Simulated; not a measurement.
Property card for two-dimensional Mo2CO2

Mo2CO2:
```
CELL_PARAMETERS angstrom
      3.07788     0.00000     0.00000
     -1.53894     2.66552     0.00000
      0.00000     0.00000    35.00000
ATOMIC_POSITIONS crystal
  O  0.33333 0.66667 0.43667
  Mo 0.66667 0.33333 0.46824
  C  0.00000 0.00000 0.50000
  Mo 0.33333 0.66667 0.53176
  O  0.66667 0.33333 0.56333
```
The layer is periodic in x and y and isolated along z.

Method: plane-wave PAW r²SCAN+D4. Lattice and atoms are relaxed at this level; other levels are named.

### Structure

```
Property                                     Value
-------------------------------------  -----------
In-plane lattice                       a = 3.078 Å
Distance between the outermost nuclei       4.43 Å
```

### Electronic structure

```
Property                         Value
----------------------------  --------
Electronic character          metallic
Work function                  6.44 eV
Gap with spin–orbit coupling      none
```

### Charges

```
Property                              Value
-------------  ----------------------------
Bader charges  O -1.09, Mo +1.89, C -1.60 e
```

Space group P-3m1 (M2XT2 MXene (fcc sites)-type). The layer was typed in or built on a layer type; whether it exists free-standing was not checked. The cell was relaxed with r²SCAN+D4 under the symmetry of its start; its stability against distortions is not shown here. No spin polarisation was allowed. No Hubbard U is applied. Scalar-relativistic: spin–orbit coupling is off unless named, which matters more the heavier the elements.

Potentials: the later of the program's two PAW sets.
